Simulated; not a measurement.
Input file for the unnamed code:

Unnamed-code input:
```yaml
crystal:
  lattice:
    - [5.1336443512, 0.0, 0.0]
    - [-2.5668221756, 4.4458664221, 0.0]
    - [0.0, 0.0, 9.4674536657]
  atoms:
    - { symbol: Ti, position: [0.6726050691, 0.0065266712, 0.3826371258] }
    - { symbol: Ti, position: [0.3273949309, 0.9934733288, 0.6173628742] }
    - { symbol: Ti, position: [0.9934733288, 0.6660783979, 0.3826371258] }
    - { symbol: Ti, position: [0.0065266712, 0.3339216021, 0.6173628742] }
    - { symbol: Ti, position: [0.3339216021, 0.3273949309, 0.3826371258] }
    - { symbol: Ti, position: [0.6660783979, 0.6726050691, 0.6173628742] }
    - { symbol: Ti, position: [0.9934733288, 0.3273949309, 0.1173628742] }
    - { symbol: Ti, position: [0.0065266712, 0.6726050691, 0.8826371258] }
    - { symbol: Ti, position: [0.3339216021, 0.0065266712, 0.1173628742] }
    - { symbol: Ti, position: [0.6660783979, 0.9934733288, 0.8826371258] }
    - { symbol: Ti, position: [0.6726050691, 0.6660783979, 0.1173628742] }
    - { symbol: Ti, position: [0.3273949309, 0.3339216021, 0.8826371258] }
    - { symbol: O, position: [0.3333333333, 0.6666666667, 0.75] }
    - { symbol: O, position: [0.6666666667, 0.3333333333, 0.25] }
    - { symbol: O, position: [0.0, 0.0, 0.75] }
    - { symbol: O, position: [0.0, 0.0, 0.25] }
kpoints:
  mp_grid: { grid: [9, 9, 5] }
  band_path:
    path:
      - [[0.0, 0.0, 0.0], [0.5, 0.0, 0.0], [0.3333333333, 0.3333333333, 0.0], [0.0, 0.0, 0.0], [0.0, 0.0, 0.5], [0.5, 0.0, 0.5], [0.3333333333, 0.3333333333, 0.5], [0.0, 0.0, 0.5]]  # Γ-M-K-Γ-A-L-H-A
      - [[0.5, 0.0, 0.5], [0.5, 0.0, 0.0]]  # L-M
      - [[0.3333333333, 0.3333333333, 0.5], [0.3333333333, 0.3333333333, 0.0], [0.3333333333, 0.3333333333, -0.5]]  # H-K-H_2
    npoints: 6
hamiltonian:
  xc: r2scan
  pseudopotentials: { paw: { folder: ./paw }, kind: paw }
scf:
  n_extra_bands: 32
  convergence: { dr2_threshold: 0.0000000001 }
  occupations: { method: gaussian, width: 0.05 }
checkpoint: { write: metal.run }
output:
  forces: true
  stress: true
  eigenvalues: true
  cutoff_correction: 700 eV
  dos:
    e_range: [-15.0, 12.0]
    de: 0.05
    nscf_kmesh: { grid: [14, 14, 7] }
    projected: { site_lists: { cell: [O, Ti] } }
```

Output (shortened):

```
Pseudopotentials: kind: paw
Pseudopotential: Ti, paw, valence charge 12
Pseudopotential: O, paw, valence charge 6
Functional definition: r2SCAN
Crystal: 16 atoms, lattice volume = 216.080 Å³
Basis set: ecut = 500 eV, 5531 PW (Γ), exchange–correlation on 160×160×288 points (64 copies of the dense FFT grid, shifted against one another)
Bands: 116, of which v1, the nominal top of the filled ones, is band 84 counted from 1 (83 counted from 0)
Symmetry: 12 space group operations
Space group: P-31c (ITA 163), of the structure as read, at distance tolerance 6.0e-5 Å
k-points: 50 of 405
PAW frozen core: Ti, regenerated for the run's functional
PAW frozen core: O, regenerated for the run's functional
Initial density: superposition of atomic densities (chi_scale 0.1, normalization cell, long waves kept (reshape's long-wave potential 0.09 eV rms))
Initial wavefunctions: pseudopotential atomic-orbital guess
Eigensolver: davidson
Functional: x = r2scan, c = r2scan; τ floored in thin density (d = 2e-4 eV/Å³)
SCF iter   1: F=—  HF=-32355.696704 eV  |F-HF|=—  |Δ(HF+E_count)|=         —  Δρ=1.42e-1  dr2=7.87e1  dr2_τ=9.63e-1  ethr=3.10e-3  ⟨swp⟩=5.0  Hψ=18233  notcnv=0  defer=47
all-band conjugate gradients solve this SCF's bands
preconditioner: auto → Kerker (q_TF=auto, 2.616 Å⁻¹)
SCF iter   2: F=—  HF=-32343.282659 eV  |F-HF|=—  |Δ(HF+E_count)|=    1.24e1  Δρ=5.19e-2  dr2=1.43e1  dr2_τ=1.13e0  ethr=3.10e-3  ⟨swp⟩=3.1  Hψ=9889  notcnv=0  defer=1189
SCF iter   3: F=—  HF=-32342.182581 eV  |F-HF|=—  |Δ(HF+E_count)|=    1.10e0  Δρ=2.77e-2  dr2=6.15e0  dr2_τ=9.12e-2  ethr=3.10e-3  ⟨swp⟩=2.0  Hψ=8909  notcnv=0  defer=1192
SCF iter   4: F=—  HF=-32341.033289 eV  |F-HF|=—  |Δ(HF+E_count)|=    1.15e0  Δρ=7.94e-3  dr2=3.31e-1  dr2_τ=1.38e-2  ethr=3.10e-3  ⟨swp⟩=2.1  Hψ=6750  notcnv=0  defer=1197
SCF iter   5: F=—  HF=-32340.999896 eV  |F-HF|=—  |Δ(HF+E_count)|=   3.34e-2  Δρ=2.30e-3  dr2=1.41e-2  dr2_τ=5.41e-4  ethr=1.97e-4  ⟨swp⟩=2.2  Hψ=8262  notcnv=0  defer=1191
SCF iter   6: F=—  HF=-32341.002862 eV  |F-HF|=—  |Δ(HF+E_count)|=   2.97e-3  Δρ=7.60e-4  dr2=1.25e-3  dr2_τ=9.57e-5  ethr=8.38e-6  ⟨swp⟩=2.0  Hψ=6635  notcnv=0  defer=1191
SCF iter   7: F=—  HF=-32341.002872 eV  |F-HF|=—  |Δ(HF+E_count)|=   9.91e-6  Δρ=2.83e-4  dr2=1.62e-4  dr2_τ=1.65e-5  ethr=7.44e-7  ⟨swp⟩=2.0  Hψ=6404  notcnv=0  defer=1191
SCF iter   8: F=—  HF=-32341.002856 eV  |F-HF|=—  |Δ(HF+E_count)|=   1.59e-5  Δρ=1.05e-4  dr2=1.94e-5  dr2_τ=2.65e-6  ethr=9.64e-8  ⟨swp⟩=2.0  Hψ=6395  notcnv=0  defer=1191
SCF iter  13: F=-32341.003025 eV  HF=-32341.003025 eV  |F-HF|=7.28e-12  |Δ(HF+E_count)|=  2.18e-11  Δρ=1.67e-7  dr2=4.92e-11  dr2_τ=4.94e-12  ethr=1.00e-12  ⟨swp⟩=11.4  Hψ=28617  notcnv=0
SCF 1 converged in 13 iterations: F = -32341.003025 eV  dr2 = 4.92e-11
NSCF: frozen V_eff on 63 k-points
NSCF: frozen V_eff on 144 k-points
SCF converged after 13 iterations
Free energy (F): -32341.003025 eV
Harris-Foulkes:  -32341.003025 eV  (|F-HF|=7.28e-12)
Internal energy: -32340.991839 eV  (E = F + TS)
E sigma→0 (E₀):  -32340.997432 eV
Entropy (-TS):   -0.011185 eV (-0.699 meV/atom)
Estimated correction to a cutoff of 700 eV: -0.063706 eV
Fermi energy:    14.456003 eV
--- Per-component energies (eV) ---
  E_band       = -1900.376702
  E_kinetic    = 4057.780485
  E_local      = -11277.004889  (includes V_loc(G=0)·N_el)
  E_nonlocal   = 922.628357
  E_hartree    = 4459.552411
  E_xc         = -1635.817153
  E_vxc        = -2346.045481  (∫ρ·V_xc dr)
  E_paw        = -13264.041033  (= ΣΔE_a)
  E_vpaw       = -2326.359457  (= ΣTr[D̂ρ^β])
  E_aug_tail   = 0.000734  (compensation charges beyond the density's cutoff)
  E_vtau       = 149.518712  (kinetic-family band-sum trace: ∫τ·v_τ [+ j·A + Jᵃ·Aᵃ] dr)
  E_ewald      = -15600.921510
  E_core_change = -3.169241  (= ΣΔE_core)
  E_smearing   = -0.011185  (= −TS)
  E_closure    =  0.000000  (closes the sum)
  Σ components = -32341.003025   (vs F -32341.003025, Δ=0.00e0)
  [band-id]    e_kinetic+e_local+e_nonlocal+2·e_hartree+e_vxc+e_vpaw+e_augmentation_tail+e_vtau = -1900.376717   (vs E_band -1900.376702, Δ=-1.57e-5)
--- Forces (eV/Å), atoms counted from 1 ---
  atom   1  Ti    -0.00002832    -0.00048052     0.00072011
  atom   2  Ti     0.00002832     0.00048052    -0.00072011
  atom   3  Ti     0.00043030     0.00021573     0.00072011
  atom   4  Ti    -0.00043030    -0.00021573    -0.00072011
  atom   5  Ti    -0.00040198     0.00026478     0.00072011
  atom   6  Ti     0.00040198    -0.00026478    -0.00072011
  atom   7  Ti     0.00040198     0.00026478    -0.00072011
  atom   8  Ti    -0.00040198    -0.00026478     0.00072011
  atom   9  Ti     0.00002832    -0.00048052    -0.00072011
  atom  10  Ti    -0.00002832     0.00048052     0.00072011
  atom  11  Ti    -0.00043030     0.00021573    -0.00072011
  atom  12  Ti     0.00043030    -0.00021573     0.00072011
  atom  13  O      0.00000000     0.00000000     0.00000000
  atom  14  O      0.00000000     0.00000000     0.00000000
  atom  15  O      0.00000000     0.00000000     0.00000000
  atom  16  O      0.00000000     0.00000000     0.00000000
  max |Σ_I F_I| component: 1.39e-17 eV/Å
--- Stress (GPa, compression-positive) ---
        0.003322       0.000000       0.000000
        0.000000       0.003322       0.000000
        0.000000       0.000000       0.010140
  P = ⅓ Tr σ = 0.0056 GPa (0.056 kbar)
  The stress holds the Pulay correction. Without it, at fixed plane waves, as pw.x and ABINIT print it: P = -0.1274 GPa
  The stress includes an estimate of the error left by incomplete SCF convergence (largest component 0.0000 GPa).
--- Band table (eV; the first three rows and the last of 50) ---
  k-point 0: bands = ["-44.9806", "-44.9384", "-44.8881", "-44.8452", "-44.8376", "-44.8376", "-44.8341", "-44.8341", "-44.8336", "-44.8336", "-44.8302", "-44.8302", "-20.6297", "-20.4247", "-20.3900", "-20.3900", "-20.3814", "-20.3372", "-20.3372", "-20.2988", "-20.2985", "-20.2547", "-20.2339", "-20.2339", "-20.2124", "-20.1957", "-20.1957", "-20.0986", "-20.0986", "-20.0920", "-20.0913", "-20.0505", "-20.0342", "-20.0342", "-20.0034", "-19.9536", "-19.9536", "-19.9278", "-19.9278", "-19.8647", "-19.8647", "-19.8530", "-19.8530", "-19.8159", "-19.8136", "-19.8136", "-19.7958", "-19.7958", "-7.8108", "-7.7701", "-7.5145", "-7.5085", "6.3036", "6.6010", "6.6010", "6.6310", "6.6310", "6.6568", "7.2502", "7.2904", "7.4149", "7.4149", "7.4280", "7.4280", "9.4397", "11.4562", "11.5421", "12.6728", "12.7493", "12.7823", "13.0139", "13.0139", "13.0973", "13.1793", "13.1793", "13.4873", "13.6245", "13.6950", "13.6950", "13.7072", "13.7072", "13.8581", "14.2914", "14.2914", "14.4832", "14.4832", "14.9260", "14.9260", "15.1647", "15.2046", "15.3722", "15.3722", "15.8960", "15.8960", "15.9193", "15.9193", "16.2684", "16.2735", "16.2735", "16.3190", "16.4011", "16.4011", "16.6963", "16.6963", "16.9682", "16.9731", "17.0940", "17.0940", "17.1927", "17.1927", "17.2496", "17.3452", "17.3821", "17.3821", "17.4381", "17.4912"]
  k-point 1: bands = ["-44.9778", "-44.9450", "-44.8814", "-44.8480", "-44.8374", "-44.8374", "-44.8350", "-44.8350", "-44.8327", "-44.8327", "-44.8304", "-44.8304", "-20.6133", "-20.4194", "-20.4118", "-20.3813", "-20.3813", "-20.3630", "-20.3313", "-20.3313", "-20.2570", "-20.2554", "-20.2554", "-20.2230", "-20.2217", "-20.2146", "-20.2146", "-20.1035", "-20.0772", "-20.0749", "-20.0749", "-20.0306", "-20.0151", "-20.0151", "-19.9998", "-19.9624", "-19.9624", "-19.9317", "-19.9317", "-19.8658", "-19.8658", "-19.8568", "-19.8568", "-19.8329", "-19.8116", "-19.8116", "-19.7973", "-19.7973", "-7.8069", "-7.7740", "-7.5139", "-7.5091", "6.3317", "6.6040", "6.6040", "6.6156", "6.6283", "6.6283", "7.2538", "7.2862", "7.4159", "7.4159", "7.4265", "7.4265", "9.5585", "10.9147", "12.0456", "12.6729", "12.7820", "12.7996", "13.0534", "13.0534", "13.0586", "13.2081", "13.2081", "13.3949", "13.6029", "13.6029", "13.6367", "13.6516", "13.6516", "13.8233", "14.3497", "14.3497", "14.4906", "14.4906", "14.9644", "14.9644", "15.1854", "15.2073", "15.3388", "15.3388", "15.8427", "15.8427", "16.0654", "16.0654", "16.3291", "16.3291", "16.3440", "16.3725", "16.3797", "16.3797", "16.6063", "16.6063", "16.8337", "16.8337", "16.9082", "16.9634", "17.1007", "17.3454", "17.3454", "17.4147", "17.4200", "17.4200", "17.5510", "17.5553"]
  k-point 2: bands = ["-44.9697", "-44.9578", "-44.8684", "-44.8563", "-44.8369", "-44.8369", "-44.8360", "-44.8360", "-44.8317", "-44.8317", "-44.8309", "-44.8309", "-20.5659", "-20.4935", "-20.4048", "-20.3854", "-20.3571", "-20.3571", "-20.3296", "-20.3296", "-20.2763", "-20.2763", "-20.2541", "-20.2515", "-20.2515", "-20.2402", "-20.1666", "-20.1275", "-20.0544", "-20.0332", "-20.0308", "-20.0308", "-19.9931", "-19.9931", "-19.9743", "-19.9743", "-19.9471", "-19.9467", "-19.9467", "-19.8806", "-19.8669", "-19.8669", "-19.8637", "-19.8637", "-19.8068", "-19.8068", "-19.8014", "-19.8014", "-7.7967", "-7.7841", "-7.5125", "-7.5106", "6.4098", "6.5172", "6.6117", "6.6117", "6.6210", "6.6210", "7.2633", "7.2757", "7.4188", "7.4188", "7.4228", "7.4228", "9.8854", "10.3583", "12.4567", "12.6347", "12.8612", "12.8960", "12.9762", "13.1595", "13.1595", "13.1625", "13.2500", "13.2500", "13.4723", "13.4723", "13.5281", "13.5281", "13.6752", "13.7449", "14.4375", "14.4375", "14.4855", "14.4855", "15.0705", "15.0705", "15.2128", "15.2152", "15.2157", "15.2157", "15.9975", "15.9975", "16.1989", "16.1989", "16.2925", "16.2925", "16.3193", "16.3193", "16.4901", "16.4901", "16.5192", "16.5259", "16.6551", "16.6551", "16.7554", "16.7942", "17.1279", "17.2677", "17.4060", "17.4060", "17.4675", "17.4675", "17.5113", "17.5113"]
  k-point 49: bands = ["-44.9019", "-44.8964", "-44.8964", "-44.8825", "-44.8770", "-44.8770", "-44.8440", "-44.8405", "-44.8405", "-44.8244", "-44.8220", "-44.8220", "-20.5168", "-20.4586", "-20.4586", "-20.3834", "-20.3834", "-20.3730", "-20.3335", "-20.3283", "-20.3283", "-20.3083", "-20.2502", "-20.2244", "-20.2244", "-20.1135", "-20.1135", "-20.0697", "-20.0537", "-20.0537", "-20.0234", "-20.0131", "-20.0131", "-19.9761", "-19.9761", "-19.9753", "-19.9384", "-19.9384", "-19.9177", "-19.9177", "-19.9105", "-19.8804", "-19.8804", "-19.8764", "-19.8497", "-19.8349", "-19.8349", "-19.8245", "-7.6567", "-7.6567", "-7.6316", "-7.6164", "6.2225", "6.2225", "6.8411", "6.9280", "6.9280", "6.9520", "7.0235", "7.0235", "7.0283", "7.0789", "7.7382", "7.7382", "11.5674", "11.5674", "12.0225", "12.0739", "12.0739", "12.1554", "12.5861", "12.5861", "12.7816", "12.8057", "12.8057", "13.4268", "13.4273", "13.4273", "13.6201", "13.7170", "13.7170", "13.8457", "13.8719", "13.8719", "14.2996", "14.6438", "14.6438", "15.4691", "15.4691", "15.5576", "15.6124", "15.6401", "15.6401", "15.7189", "15.9596", "15.9596", "16.3223", "16.4663", "16.4663", "16.6288", "16.8129", "16.8129", "16.9007", "16.9007", "16.9054", "17.0451", "17.0451", "17.1605", "17.1605", "17.2029", "17.2535", "17.4575", "17.4825", "17.4825", "17.5036", "17.5190"]
  band table: 116 of 116 bands, residual norms ≤ 1.0e-3 eV
```

Cost: about 10 core-minutes (a rough figure) on shared cores.

The first step of the workflow began from a Materials Project structure, measured or hypothetical; the Crystallography Open Database files this formula in space group No. 163, but the cells were not matched. Whether it is the stable phase at ambient conditions was not checked. The r²SCAN relaxation kept the symmetry of its start; whether a distortion lowers the energy is not shown. The run is not spin-polarised. Without spin polarisation and U, an open-shell compound can come out a false metal.

Potentials: the earlier of the program's two PAW sets. The files were generated under PBE; for other functionals the program regenerates the frozen cores, and for LDA and PBEsol the local potential too.

The unnamed code is a plane-wave DFT program.
